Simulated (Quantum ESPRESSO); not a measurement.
```yaml
crystal:
  lattice:
    - [0.00000, 4.06918, 3.94832]
    - [4.06918, 0.00000, 3.94832]
    - [4.06918, 4.06918, 0.00000]
  atoms:
    - { symbol: Zr, position: [0.00000, 0.00000, 0.00000] }
    - { symbol: Zn, position: [0.50000, 0.50000, 0.50000] }
    - { symbol: F, position: [0.75244, 0.24756, 0.24756] }
    - { symbol: F, position: [0.24756, 0.75244, 0.75244] }
    - { symbol: F, position: [0.24756, 0.75244, 0.24756] }
    - { symbol: F, position: [0.75244, 0.24756, 0.75244] }
    - { symbol: F, position: [0.25249, 0.25249, 0.74751] }
    - { symbol: F, position: [0.74751, 0.74751, 0.25249] }
```
The cell was made here from a computed Materials Project entry: strained by -2 % along the cube axis and by +1 % across it, atoms relaxed (PBE without dispersion, pw.x of a modified build of Quantum ESPRESSO, symmetry kept). The parent is ZrZnF6 in Fm-3m; whether this form has been observed was not checked. Stability against distortions was not tested. The run has no spin polarisation.

A lattice sum over point charges, one formal value an element (Zr +4, Zn +2, F -1), with no Sternheimer factor, costs far less than a self-consistent run. Taken along the main axis of each site's self-consistent tensor, it gives:

```csv
site,"V along that axis, point charges (a.u.)"
Zr (atom 1),-0.001
Zn (atom 2),-0.009
"F1 (atoms 3, 4, 5, 6)",0.180
"F2 (atoms 7, 8)",0.197
```

Question: How do the values of a PBE PAW density (pw.x of Quantum ESPRESSO, JTH datasets) with the all-electron reconstruction of Petrilli and co-workers compare?

Answer: 
```json
[
 {"site": "Zr", "Vzz, PAW (a.u.)": "-0.114", "PAW over point charges": "–"},
 {"site": "Zn", "Vzz, PAW (a.u.)": "-0.313", "PAW over point charges": "36"},
 {"site": "F1", "Vzz, PAW (a.u.)": "0.800", "PAW over point charges": "4.4"},
 {"site": "F2", "Vzz, PAW (a.u.)": "0.849", "PAW over point charges": "4.3"}
]
```
  Cores are frozen. Against all-electron runs on small test molecules, this scheme's |Vzz| missed by +4 % on Zn, −6 to +4 % (−29 % in KF) on F. Zr had no test against all-electron runs.
